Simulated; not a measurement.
A: BaTiO$_{3}$ (cubic perovskite), a = 3.994 Å, b = 3.994 Å, c = 3.994 Å, α = 90.00°, β = 90.00°, γ = 90.00°
B: MgS (rock salt), a = 5.203 Å, b = 5.203 Å, c = 5.203 Å, α = 90.00°, β = 90.00°, γ = 90.00°
C: hypothetical FeGe (rock salt), a = b = c = 5.022 Å, α = β = γ = 90.00°

Scan: energy over volume and axial ratio (atoms clamped). All come from one method, each on a k mesh of its own. All were relaxed with their symmetry unable to fall. BaTiO3 is run without spin polarisation. FeGe was placed on the rocksalt prototype; in this space group it isn't among the measured cells at hand, so it is a hypothetical phase, unless it forms under other conditions; the measured ambient cells at hand have space group No. 198. Relaxed FeGe ends ferromagnetic. This is a high-temperature form of BaTiO3. The magnetic order is the one the run started from; other orders were not tried. (This holds for the magnetic or f-shell members.)

**Question.** Rank these by shear modulus C′ = (C11 − C12)/2 (fitted) (lowest first), as r2SCAN (plane waves to 500 eV, PAW, scalar-relativistic) gives it.

**Answer.** B (54 GPa), C (69 GPa), A (101 GPa)

(A scan under strain: stresses follow from slopes of the energy per volume, elastic moduli from its curvatures.)
